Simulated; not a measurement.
# Is this NbTe₆Mo₂ stable against decomposition?

All numbers below come from an electronic-structure code, DFT PBE, scalar-relativistic, plane waves, PAW. All cells share a 420 eV cutoff and Γ-centred k meshes spaced at most about 0.3 Å⁻¹ (about 0.25 or finer for metals, 2π included). No spin polarisation.

Energies over the elements count from the elements' standard structures at the same level, with no fitted energy shifts.

Temperature and zero-point effects are left out. Weakly bound directions are ill-defined at this level, which has no dispersion term (NbTe6Mo2 R-3, Te2Mo P6_3/mmc, NbTe2 C2/m). Spin–orbit coupling, which can matter for Te, is left out. The reference form of Te is held partly by dispersion forces, which this level lacks.

The competitors are the elements and 10 reference phases of this chemical system (from databases or known types, among them Nb2Te3, Nb3Te, Nb3Te4, Nb5Te4, NbTe, NbTe2, NbTe4, Te2Mo), relaxed at the same level; other known phases may be missing.

The candidate was reached from: Nb/Mo ordered on a cell of NbTe2.

```
Nb Te Mo
1.0
     3.08727    1.78243    7.99082
    -3.08727    1.78243    7.99082
     0.00000   -3.56487    7.99082
Nb Te Mo
1 6 2
Direct
  0.00000 0.00000 0.00000
  0.58528 0.26005 0.92279
  0.26005 0.92279 0.58528
  0.92279 0.58528 0.26005
  0.07721 0.41472 0.73995
  0.73995 0.07721 0.41472
  0.41472 0.73995 0.07721
  0.66664 0.66664 0.66664
  0.33336 0.33336 0.33336
```

Question: Where does it stand against these competitors?

Answer: Not stable. Its formation energy is -0.216 eV/atom. The lowest competing mixture at this composition is this:

| phase | space group | source | share of atoms | ΔE_f (eV/atom) |
| --- | --- | --- | --- | --- |
| Te2Mo | P6_3/mmc (No. 194) | Materials Project | 0.6667 | -0.267 |
| NbTe2 | C2/m (No. 12) | COD | 0.3333 | -0.462 |

The mixture lies at -0.332 eV/atom, and the candidate lies 116 meV/atom above it. The candidate matches no cell in the subsets of the Crystallography Open Database and the Materials Project at hand. It is metastable at best. Whether it is a true minimum wasn't tested by phonons.
